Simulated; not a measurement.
Ce$_{3}$Sn:
```
CELL_PARAMETERS angstrom
      4.87628     0.00000     0.00000
      0.00000     4.87628     0.00000
      0.00000     0.00000     4.87628
ATOMIC_POSITIONS crystal
  Ce 0.00000 0.50000 0.50000
  Ce 0.50000 0.00000 0.50000
  Ce 0.50000 0.50000 0.00000
  Sn 0.00000 0.00000 0.00000
```
Starting moments (μB, in the order of the atoms Ce Ce Ce Sn): 1.7 1.7 1.7 -0.2.

Relaxed with r²SCAN. Special points in fractions of this cell's reciprocal vectors: Γ (0.000, 0.000, 0.000); X (0.000, 0.500, 0.000); M (0.500, 0.500, 0.000); R (0.500, 0.500, 0.500).

List the band energies nearest the Fermi level at these points for r²SCAN (plane waves, PAW).

In eV from the Fermi level; about four levels below and three above (degenerate sets whole), none deeper than 8.9 eV; points with the same levels are listed once.

```tsv
k	below	above
Γ ↑	-0.52 -0.52 -0.52 -0.36	0.10 0.10 0.10
X ↑	-0.40 -0.29 -0.03 -0.03	0.19 0.19 0.45
M ↑	-0.37 -0.37 -0.36 -0.13 -0.07	0.34 0.34 0.36
R ↑	-1.03 -1.03 -1.03 -0.32 -0.32 -0.32	0.37 0.37 0.37
Γ ↓	-0.53 -0.53 -0.53 -0.36 -0.36 -0.36	1.19 1.34 1.34 1.34
X ↓	-1.65 -1.65 -1.28 -0.09	0.69 0.85 1.11
M ↓	-7.14 -2.49 -2.17 -2.17	0.07 0.35 0.35
R ↓	-0.82 -0.82 -0.82 -0.57 -0.57 -0.57	0.69 1.26 1.26
```

Space group Pm-3m (Cu3Au type). The workflow started from an entry of the Crystallography Open Database (COD). Whether it is the stable phase at ambient conditions was not checked. The r²SCAN relaxation kept the symmetry of its start; whether a distortion lowers the energy is not shown. The final state is ferromagnetic, the only order run, not a proven ground state. Caveat: open 4f shells can settle in a state that is not the lowest. Other orbital occupations within this spin state were not tried. No Hubbard U is applied. Scalar-relativistic: spin–orbit coupling is off unless named, which matters more the heavier the elements.

Potentials: the later of the program's two PAW sets.
